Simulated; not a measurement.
The start is a generated cell, BaTiO3 placed in the cubic-perovskite structure type. Cell shape, volume and atoms are optimised at zero target pressure with PBEsol (plane waves to 420 eV, PAW, scalar-relativistic). The first steps use a coarse 6×6×6 k-mesh.

Initial structure:
```yaml
crystal:
  lattice:
    - [3.99715, 0.00000, 0.00000]
    - [0.00000, 3.99715, 0.00000]
    - [0.00000, 0.00000, 3.99715]
  atoms:
    - { symbol: Ba, position: [0.00000, 0.00000, 0.00000] }
    - { symbol: Ti, position: [0.50000, 0.50000, 0.50000] }
    - { symbol: O, position: [0.00000, 0.50000, 0.50000] }
    - { symbol: O, position: [0.50000, 0.50000, 0.00000] }
    - { symbol: O, position: [0.50000, 0.00000, 0.50000] }
```

**Question.** How large is the pressure on the unrelaxed cell, and of which sign?

**Answer.** -3.5 GPa (negative: the cell is under tension).

**Question.** How much energy is released per atom?

**Answer.** 3 meV/atom.

**Question.** How does the volume per atom move from start to end?

**Answer.** -2.0 %, from 12.77 to 12.52 Å³/atom.

**Question.** How do the shortest distances between atoms change?

**Answer.** The closest pairs of elements (up to four, under 3.6 Å), start → end: O–Ti 2.00 → 1.99 Å; Ba–O 2.83 → 2.81 Å; O–O 2.83 → 2.81 Å; Ba–Ti 3.46 → 3.44 Å.

**Question.** Is the relaxed structure metallic? Give its gap.

**Answer.** 1.82 eV, indirect (valence top at R, conduction bottom at Γ) (no spin-orbit coupling).

**Question.** Give the final cell and atomic positions.

**Answer.** 
```cif
data_BaO3Ti
_chemical_formula_sum 'Ba1 Ti1 O3'
_space_group_name_H-M_alt 'Pm-3m'
_space_group_IT_number 221
_space_group_name_Hall '-P 4 2 3'
_cell_length_a 3.97019
_cell_length_b 3.97019
_cell_length_c 3.97019
_cell_angle_alpha 90.000
_cell_angle_beta 90.000
_cell_angle_gamma 90.000
loop_
_atom_site_label
_atom_site_type_symbol
_atom_site_symmetry_multiplicity
_atom_site_Wyckoff_symbol
_atom_site_fract_x
_atom_site_fract_y
_atom_site_fract_z
_atom_site_occupancy
Ba1 Ba 1 a 0.00000 0.00000 0.00000 1
Ti1 Ti 1 b 0.50000 0.50000 0.50000 1
O1 O 3 c 0.00000 0.50000 0.50000 1
```

The space group stays Pm-3m (No. 221) (the run could not lower it); the end is cubic perovskite type, with 5 atoms in the primitive cell. Final values are on a 8×8×8 k-mesh of the relaxed cell. No spin polarisation in the result.

The run could not lower the symmetry of its start; a shaken copy of this end point relaxes with PBEsol to R3m (No. 160), 4 meV/atom lower.

This is a high-temperature form of BaTiO3; at low temperature it distorts.
